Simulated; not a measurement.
Hf2F2N:
```yaml
crystal:
  lattice:
    - [3.10289, 0.00000, 0.00000]
    - [-1.55144, 2.68718, 0.00000]
    - [0.00000, 0.00000, 37.00000]
  atoms:
    - { symbol: F, position: [0.00000, 0.00000, 0.42503] }
    - { symbol: Hf, position: [0.66667, 0.33333, 0.46335] }
    - { symbol: N, position: [0.00000, 0.00000, 0.50000] }
    - { symbol: Hf, position: [0.33333, 0.66667, 0.53665] }
    - { symbol: F, position: [0.00000, 0.00000, 0.57497] }
```
The run is spin-polarised and ferromagnetic, with small parallel moments of about 0.22 μB on the two Hf atoms.
Free-standing layer in the xy plane with vacuum along z and no interaction between images.

In-plane strain on the PBE-relaxed layer, atoms relaxed; PBE in a plane-wave PAW code. Strained cells keep their symmetry and size, so buckling under compression is not allowed; words on stability below refer to the unstrained layer.

```json
[
 {"strain x / y (%)": "-2 / -2", "ΔE (meV/atom)": "…", "tension xx (N/m)": "…", "tension yy (N/m)": "…", "thickness (Å)": "…", "work function (eV)": "…"},
 {"strain x / y (%)": "-1 / 0", "ΔE (meV/atom)": "…", "tension xx (N/m)": "…", "tension yy (N/m)": "…", "thickness (Å)": "…", "work function (eV)": "…"},
 {"strain x / y (%)": "0 / 0", "ΔE (meV/atom)": "0.0", "tension xx (N/m)": "0.00", "tension yy (N/m)": "0.00", "thickness (Å)": "5.55", "work function (eV)": "3.96"},
 {"strain x / y (%)": "1 / 0", "ΔE (meV/atom)": "1.3", "tension xx (N/m)": "2.39", "tension yy (N/m)": "0.55", "thickness (Å)": "5.53", "work function (eV)": "3.92"},
 {"strain x / y (%)": "2 / 2", "ΔE (meV/atom)": "11.9", "tension xx (N/m)": "5.41", "tension yy (N/m)": "5.41", "thickness (Å)": "5.48", "work function (eV)": "3.83"}
]
```

Q: Some entries are withheld; supply them.

A: 
- -2 / -2, ΔE (meV/atom): 13.3
- -2 / -2, tension xx (N/m): -6.65
- -2 / -2, tension yy (N/m): -6.65
- -2 / -2, thickness (Å): 5.61
- -2 / -2, work function (eV): 4.10
- -1 / 0, ΔE (meV/atom): 1.3
- -1 / 0, tension xx (N/m): -2.51
- -1 / 0, tension yy (N/m): -0.60
- -1 / 0, thickness (Å): 5.56
- -1 / 0, work function (eV): 3.99

Space group P-3m1 (M2XT2 MXene (hcp sites)-type). The layer was typed in or built on a layer type; whether it exists free-standing was not checked. The PBE relaxation kept the symmetry of its start; whether a distortion lowers the energy is not shown. Spin order of the final state: ferromagnetic, the only order run, not a proven ground state. No Hubbard U is applied. Scalar-relativistic: spin–orbit coupling is off unless named, which matters more the heavier the elements.

Potentials: the later of the program's two PAW sets.
